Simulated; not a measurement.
InTe:
```
CELL_PARAMETERS angstrom
      0.00000     3.14310     3.14310
      3.14310     0.00000     3.14310
      3.14310     3.14310     0.00000
ATOMIC_POSITIONS crystal
  In 0.00000 0.00000 0.00000
  Te 0.50000 0.50000 0.50000
```

Relaxed with PBE. Special points in fractions of this cell's reciprocal vectors: Γ (0.000, 0.000, 0.000); X (0.500, 0.000, 0.500); U (0.625, 0.250, 0.625); K (0.375, 0.375, 0.750); L (0.500, 0.500, 0.500); W (0.500, 0.250, 0.750).

**Question.** List the band energies nearest the Fermi level at these points for the unnamed program at the PBE level (PAW).

**Answer.** In eV from the Fermi level; about four levels below and three above (degenerate sets whole), none deeper than 8.9 eV; points with the same levels are listed once.

```json
[
 {"k": "Γ", "below": "-2.42 -1.49 -1.49 -1.49", "above": "5.21 5.21 5.21"},
 {"k": "X", "below": "-4.82 -3.90 -2.99 -2.99", "above": "3.00 6.62 6.62"},
 {"k": "U", "below": "-5.41 -4.42 -2.50 -1.33", "above": "4.05 4.64 5.69"},
 {"k": "L", "below": "-6.58 -1.27 -1.27", "above": "1.22 1.92 2.08 2.08"},
 {"k": "W", "below": "-5.21 -4.06 -4.06", "above": "0.26 2.60 5.34 5.34"}
]
```

Space group Fm-3m (rock salt). The workflow started from an entry of the Crystallography Open Database (COD). Its standing as an ambient phase is unchecked. Symmetry was held in the PBE relaxation; its stability against distortions is not shown here. With an odd number of electrons in the cell and no spin polarisation, the count alone makes it a metal. Spin–orbit coupling is left out wherever it is not named.

Potentials: the later of the program's two PAW sets.
